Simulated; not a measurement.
## What DFT gives for LuBrO

```xyz
6
Lattice="3.7882 0.0000 0.0000 0.0000 3.7882 0.0000 0.0000 0.0000 8.4063" Properties=species:S:1:pos:R:3 pbc="T T T"
Lu    2.8411    2.8411    3.0871
Lu    0.9470    0.9470    5.3192
Br    0.9470    0.9470    1.4442
Br    2.8411    2.8411    6.9621
O     2.8411    0.9470    4.2032
O     0.9470    2.8411    4.2032
```

The numbers come from plane-wave PAW DFT: PBE, no spin polarisation, 420 eV, 7×7×3 Γ-centred k points, cold occupations (width 0.0163 eV). Nothing was relaxed.

- Electronic structure: The gap is 4.13 eV, indirect (the least direct gap found is 4.16 eV).
- Band edges: Within 0.7 eV of the edges, the states project mainly on Br p (56 %) and O p (36 %) below the gap and on Lu d (41 %) and Lu s (40 %) above it.
- Forces: The largest is on Lu1 (and as large on other atoms): 0.17 eV/Å, components (0.00, 0.00, 0.17). It makes 59° with the line to a nearest neighbour, O5 at 2.20 Å.
- Formation energy: -2.81 eV an atom against the elements' usual phases (free molecules for gases, crystals otherwise, with no correction for O₂ or N₂), so it is bound against them; other compounds may still compete. Relaxing would lower it.

Origin: a database entry at a rescaled volume.

Cost: the run behind this (6 atoms in its input) took 73 s on one thread (processor not recorded). The program was a development build.
